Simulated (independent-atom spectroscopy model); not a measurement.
Calculated for a thin film: kinematic factor at the mean atomic weight, Rutherford cross section in the laboratory frame with L'Ecuyer screening, area = atoms × cross section. Energy loss, isotope splitting and nuclear resonances are left out, resolution is ideal, and atoms about as light as the ion give no peak. Conditions: 2 MeV ⁷Li ions, scattering angle 120°.

Q: Which composition gives this spectrum?

```
energy (keV)  relative intensity
         928                11.0
        1395                27.8
        1752               100.0
```

In this model the signal per atom, relative to the largest, is 0.0440 for the peak at 928, 0.185 for the peak at 1395, 1.00 for the peak at 1752.

A. Tb₃Si₃Ni
B. TbSiNi
C. Tb₂Si₅Ni₃
D. TbSiNi₄

A: C. Assignments: 928 Si, 1395 Ni, 1752 Tb. Intensity over signal per atom gives Si 11.0/0.0440 ≈ 250, Ni 27.8/0.185 ≈ 150, Tb 100.0/1.00 ≈ 100, in the ratio 5 : 3 : 2.
